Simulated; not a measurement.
Consider the following.

TiS$_{2}$:
Space group P-3m1 (No. 164); a = 3.416 Å, b = 3.416 Å, c = 6.583 Å, α = 90.00°, β = 90.00°, γ = 120.00°

```
atom  site  symmetry       x       y       z
----  ----  --------  ------  ------  ------
Ti      1a      -3m.  0.0000  0.0000  0.0000
S       2d       3m.  0.6667  0.3333  0.2154
```
(The calculation used a cell of 9 atoms; values per cell refer to that cell.)

This is the PBE-relaxed structure.

All from plane-wave PAW PBE, unless another level is named. Estimate the electronic character.

metallic (no gap).

What about the formation energy from the elements (no fitted shifts)?

-1303 meV/atom.

Next, the density of states at the Fermi level?

0.04 states/eV per atom (mean over ±0.08 eV).

The PBE relaxation kept the symmetry of its start. No spin polarisation was allowed. The volume lies over 15 % above that of the usual cell of this phase: another minimum, or an error of the functional. A crystal of weakly bound layers computed without a dispersion correction: the cell and the soft elastic constants depend strongly on that. A small band overlap can be real or an error of a semilocal functional. The references are the lowest solids computed at this level, not always the standard phases.

Potentials: the later of the program's two PAW sets.
